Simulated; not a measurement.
The relaxed structure here is a generated cell of InBi: the first start was made by placing the elements on the sites of a structure type, and the end was not matched to a known phase here, so it may be hypothetical.

One stationary structure of InBi. Space group P3₂21 (No. 154). Computed with r2SCAN (plane waves to 500 eV, PAW, scalar-relativistic).

```cif
data_Bi3In3
_chemical_formula_sum 'In3 Bi3'
_space_group_name_H-M_alt 'P3221'
_space_group_IT_number 154
_space_group_name_Hall 'P 32 2"'
_cell_length_a 4.75930
_cell_length_b 4.75930
_cell_length_c 10.37068
_cell_angle_alpha 90.000
_cell_angle_beta 90.000
_cell_angle_gamma 120.000
loop_
_atom_site_label
_atom_site_type_symbol
_atom_site_symmetry_multiplicity
_atom_site_Wyckoff_symbol
_atom_site_fract_x
_atom_site_fract_y
_atom_site_fract_z
_atom_site_occupancy
In1 In 3 a 0.42636 0.42636 0.00000 1
Bi1 Bi 3 b 0.45499 0.45499 0.50000 1
```

```yaml
volume_per_atom: 33.91 Å³
band_gap: no gap (metallic)
Density of states at the Fermi level: about 0.057 states/eV/atom (0.05 eV Fermi–Dirac broadening, 11×11×5 k-mesh)
shortest_distances: Bi–In 2.93 Å
k-mesh: 11×11×5
```

Band energies at high-symmetry points (eV from the Fermi level; labels of this space group; no spin-orbit coupling), from −5 eV up to 3.3 eV:

```csv
point,energies
Γ,-2.23 -2.07 -0.76 -0.76 -0.54 -0.54 -0.06 0.32 1.18 1.18 2.40 2.40 3.03 3.03
M,-4.31 -3.99 -2.21 -2.15 -1.53 -1.25 -1.21 0.18 0.32 1.43 2.23 2.54
K,-4.00 -2.87 -2.87 -1.64 -1.20 -1.20 -0.30 1.61 1.61
A,-3.40 -3.40 -1.67 -1.67 -0.62 -0.36 -0.36 -0.10 1.04 1.04 1.11 1.81 3.24
L,-4.68 -3.25 -2.77 -2.03 -1.98 -1.60 -1.31 0.66 1.20 1.99 2.54 2.98 3.06
H,-3.12 -3.12 -2.93 -2.93 -1.80 -1.05 1.81 1.81 1.95 2.81
```

No spin polarisation in the result.

The run could not lose the symmetry of its start: the end is stationary, and may be a saddle point rather than a minimum.
